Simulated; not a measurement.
MoP4Si2:
```
CELL_PARAMETERS angstrom
      3.47124     0.00000     0.00000
     -1.73562     3.00618     0.00000
      0.00000     0.00000    45.00000
ATOMIC_POSITIONS crystal
  P  0.33333 0.66667 0.39583
  Si 0.66667 0.33333 0.41858
  P  0.66667 0.33333 0.46838
  Mo 0.00000 0.00000 0.50000
  P  0.66667 0.33333 0.53162
  Si 0.66667 0.33333 0.58142
  P  0.33333 0.66667 0.60417
```
Free-standing layer in the xy plane with vacuum along z and no interaction between images.

Relaxed with PBE. Independent particles, no excitons; A = (ω/c) L ε₂ (L: cell height) for a thin sheet at normal incidence, 0.1 eV broadening. This is the weak-absorption limit, which leaves out the sheet's own screening of the light: large values overstate the true absorption, which can't exceed half of the light for a free-standing thin sheet lit from one side.

### Question
Tabulate the absorbance from PBE in a plane-wave PAW code.

### Answer


| E (eV) | A xx (%) |
|---|---|
| 0.2 | 0.0 |
| 0.4 | 0.0 |
| 0.6 | 0.5 |
| 0.8 | 3.9 |
| 1.0 | 4.0 |
| 1.2 | 4.4 |
| 1.4 | 5.4 |
| 1.6 | 6.3 |
| 1.8 | 6.2 |
| 2.0 | 6.0 |
| 2.2 | 6.4 |
| 2.4 | 10.8 |
| 2.6 | 25.7 |
| 2.8 | 26.0 |
| 3.0 | 29.8 |
| 3.2 | 29.8 |
| 3.4 | 25.7 |
| 3.6 | 40.1 |
| 3.8 | 39.4 |
| 4.0 | 44.2 |
| 4.2 | 53.1 |
| 4.4 | 98.3 |
| 4.6 | 79.9 |
| 4.8 | 71.0 |
| 5.0 | 48.8 |
| 5.2 | 44.2 |
| 5.4 | 41.8 |
| 5.6 | 40.4 |
| 5.8 | 38.3 |
| 6.0 | 32.8 |
| 6.2 | 28.9 |
| 6.4 | 21.2 |
| 6.6 | 19.3 |
| 6.8 | 19.2 |
| 7.0 | 20.3 |
| 7.2 | 22.1 |
| 7.4 | 19.7 |
| 7.6 | 15.3 |
| 7.8 | 15.4 |
| 8.0 | 18.6 |

Space group P-6m2 (MA2Z4 (prismatic core, outer Z over the empty site)-type). The layer was typed in or built on a layer type; whether it exists free-standing was not checked. The PBE relaxation kept the symmetry of its start; whether a distortion lowers the energy is not shown. No spin polarisation was allowed.

Potentials: the later of the program's two PAW sets.
